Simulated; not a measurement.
Crystals of one structure type (hcp (Mg type)), relaxed and computed with DFT-LDA with PAW potentials.

| crystal | a (Å) | V (Å³/atom) |
|---|---|---|
| Li | 2.991 | 18.96 |
| Mg | 3.147 | 21.60 |
| Sc | 3.230 | 22.51 |
| Y | 3.543 | 29.93 |
| Zr | 3.143 | 21.79 |
| Ru | 2.675 | 13.09 |
| Hf | 3.121 | 20.83 |
| Os | 2.716 | 13.70 |

Not the usual ambient phase: Li, hcp (Mg type). All cells were relaxed under the symmetry of their starts (and spin orders); stability against distortions was not tested throughout. Rows with no word on spin ran without spin polarisation. Spin–orbit coupling is left out wherever it is not named.

Potentials: the earlier of the program's two PAW sets. The files were generated under PBE; for other functionals the program regenerates the frozen cores, and for LDA and PBEsol the local potential too.
